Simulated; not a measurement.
# A decomposition energy, worked out: Te2Pb3Se

Method: DFT PBE, scalar-relativistic, plane waves, PAW. All cells share a 420 eV cutoff and Γ-centred k meshes spaced at most about 0.3 Å⁻¹ (2π included). No spin polarisation.

The zero of energy is the elements' standard structures at the same level; no fitted shifts are applied.

Temperature and zero-point effects are left out. Spin–orbit coupling, which can matter for Pb and Te, is left out. The reference forms of Se and Te are held partly by dispersion forces, which this level lacks.

A trial structure of Te2Pb3Se (reached from: a relaxed cell, shaken at random and relaxed again; relaxed: space group Imm2 (No. 44), a = 4.562 Å, b = 19.332 Å, c = 4.629 Å) has a formation energy of -0.444 eV/atom. At its composition the lowest mixture among the elements and 6 reference phases computed alike (others may be missing) consists of these:

| phase | source | ΔE_f (eV/atom) |
| --- | --- | --- |
| PbSe (Fm-3m) | Materials Project | -0.565 |
| TePb (Fm-3m) | textbook type | -0.408 |

Question: Write the balanced decomposition and find its energy per atom, per formula unit and per mole of formula units.

Answer: Balancing Te, Pb and Se gives Te2Pb3Se → PbSe + 2 TePb. The left side holds 6 atoms, and the products take 2/6 (PbSe) and 4/6 (TePb) of them. The mixture therefore lies at 2/6 × (-0.565) + 4/6 × (-0.408) = -0.460 eV/atom. The reaction energy is -0.460 − (-0.444) = -0.016 eV/atom. Times 6 atoms that is -0.096 eV per Te2Pb3Se, and times 96.485 it is -9 kJ per mole of Te2Pb3Se. Decomposition is downhill, so the trial structure is unstable against this mixture. A margin this small is within the errors of the functional.
